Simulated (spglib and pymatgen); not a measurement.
A powder of CdGeAs2 is tetragonal.

Simulated powder pattern, Fe Kα, λ = 1.93735 Å (kinematic, ideal powder, no thermal factors, no anomalous dispersion; the 18 strongest lines at most, above 1 %, up to 2θ = 90°):

| 2θ (°) | I/Imax (%) |
|---|---|
| 33.23 | 100 |
| 35.33 | 2.5 |
| 43.72 | 4.0 |
| 54.56 | 24 |
| 56.22 | 45 |
| 59.16 | 1.5 |
| 65.40 | 28 |
| 68.37 | 13 |
| 79.30 | 1.6 |
| 80.81 | 7.6 |
| 86.32 | 3.7 |

Task: Assign Miller indices and find the cell.

Result: Centring I, a = 5.9778 Å, b = 5.9778 Å, c = 11.3286 Å, α = 90.00°, β = 90.00°, γ = 90.00°. Lines: 33.23° (112), 35.33° (103), 43.72° (211), 54.56° (220), 56.22° (204), 59.16° (301), 65.40° (312), 68.37° (116), 79.30° (323), 80.81° (400), 86.32° (008). The structure behind the pattern has space group I-42d (No. 122); the lines alone need not fix it.

The structure is the DFT-relaxed one (GGA, GGA+U or r2SCAN) of Materials Project entry mp-4953. Worked out with spglib and pymatgen to 0.01 Å.
